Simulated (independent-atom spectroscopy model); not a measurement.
**Li₂FeF₄: electron-excited X-ray lines**

Material: Li₂FeF₄, density 3.421 g/cm³ (from a DFT-relaxed cell). Calculated thin-foil intensities (RBEB ionisation, xraylib yields and rates) for an ideal detector. Only a fixed set of main lines is modelled (Kα, Kβ; from Sc Lℓ, Lη, Lα, Lβ1-4,6,15, Lγ1-3; from Gd Mα and Mβ, which are rough), and Siegbahn partners within 80 eV are merged at their weighted mean. Lines under 0.5 % are left out.

Conditions: 200 keV beam, spectrum up to 10 keV.

| energy (keV) | assignment | relative intensity |
| --- | --- | --- |
| 0.615 | Fe Lℓ | 3.4 |
| 0.628 | Fe Lη | 0.91 |
| 0.677 | F Kα1,2 | 100.0 |
| 0.704 | Fe Lα1,2 | 32.1 |
| 0.718 | Fe Lβ1 | 9.2 |
| 0.792 | Fe Lβ3,4 | 1.8 |
| 6.400 | Fe Kα1,2 | 43.7 |
| 7.058 | Fe Kβ1,3 | 5.9 |

Task: How do the shares of the listed intensity compare with the atomic fractions?

Result: F: 50.7 % of the intensity, 57.1 % of the atoms; Fe: 49.3 % of the intensity, 14.3 % of the atoms. Ionisation cross sections and fluorescence yields differ from line to line. No peak is listed for Li (not excited, outside the range or under the cut).
